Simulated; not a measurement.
Relaxed-ion elastic tensor of CdTe (rock salt, space group No. 225) in GPa (Voigt order), plane-wave PAW PBEsol; density 7.39 g/cm³, 26.96 Å³ per atom.

```
 103  33.3  33.3   0.0   0.0   0.0
33.3   103  33.3   0.0   0.0   0.0
33.3  33.3   103   0.0   0.0   0.0
 0.0   0.0   0.0  17.0   0.0   0.0
 0.0   0.0   0.0   0.0  17.0   0.0
 0.0   0.0   0.0   0.0   0.0  17.0
```

**Question.** Is the crystal mechanically stable?

**Answer.** Yes: the smallest eigenvalue of C is 17.0 GPa.

**Question.** Work out the Voigt, Reuss and Hill averages.

**Answer.** K_V = 56.4, K_R = 56.4, K_H = 56.4; G_V = 24.1, G_R = 21.3, G_H = 22.7 GPa.

**Question.** Give Young's modulus, Poisson's ratio, Pugh's ratio and the universal anisotropy index.

**Answer.** E = 9KG/(3K + G) = 60.1 GPa; ν = 0.32; K/G = 2.48 (ductile by the Pugh limit of 1.75); A_U = 5G_V/G_R + K_V/K_R − 6 = 0.64.

**Question.** Estimate the sound speeds and the Debye temperature.

**Answer.** v_l = √((K + 4G/3)/ρ) = 3420 m/s, v_t = √(G/ρ) = 1750 m/s, mean 1960 m/s; Θ = (h/k)(3n/4πV)^(1/3) v_m = 195 K.

**Question.** Give the Zener ratio and Young's modulus along [100], [110] and [111].

**Answer.** A = 2C44/(C11 − C12) = 0.49; 1/E = S11 − 2(S11 − S12 − S44/2)Γ with Γ = 0, 1/4, 1/3 gives 86.4, 52.4, 46.3 GPa.

Space group Fm-3m (rock salt). This is a known high-pressure phase of the composition, computed here at zero pressure and temperature. Symmetry was held in the PBEsol relaxation; its stability against distortions is not shown here. As this level gives no gap, shear constants depend on the k-mesh and smearing (Fermi–Dirac, 0.1 eV here). Scalar-relativistic: spin–orbit coupling is off unless named, which matters more the heavier the elements.

Potentials: the later of the program's two PAW sets.
